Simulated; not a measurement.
## Two-dimensional Ta2F2N, first-principles data

Ta$_{2}$F$_{2}$N:
```yaml
crystal:
  lattice:
    - [2.87016, 0.00000, 0.00000]
    - [-1.43508, 2.48563, 0.00000]
    - [0.00000, 0.00000, 38.00000]
  atoms:
    - { symbol: F, position: [0.33333, 0.66667, 0.42103] }
    - { symbol: Ta, position: [0.66667, 0.33333, 0.46134] }
    - { symbol: N, position: [0.00000, 0.00000, 0.50000] }
    - { symbol: Ta, position: [0.33333, 0.66667, 0.53866] }
    - { symbol: F, position: [0.66667, 0.33333, 0.57897] }
```
The layer is periodic in x and y and isolated along z.

Method: PBE (plane waves, PAW). Lattice and atoms are relaxed at this level; other levels are named.

Structure:

```yaml
In-plane lattice: a = 2.870 Å
distance_between_the_outermost_nuclei: 6.00 Å
```

Electronic structure:

```yaml
electronic_character: metallic
work_function: 4.85 eV
Gap with spin–orbit coupling: none
```

Phonons:

```yaml
highest_zone_centre_frequency: 591 cm^-1
Dynamical stability at Γ: no clearly imaginary mode
```

Space group P-3m1 (M2XT2 MXene (fcc sites)-type). The layer was typed in or built on a layer type; whether it exists free-standing was not checked. The PBE relaxation kept the symmetry of its start. The workflow began spin-polarised and lost its moments. As this level gives no gap, phonon frequencies hold no LO–TO term and depend on the k-mesh and smearing (Fermi–Dirac, 0.1 eV here). Spin–orbit coupling is left out wherever it is not named.

Potentials: the later of the program's two PAW sets.
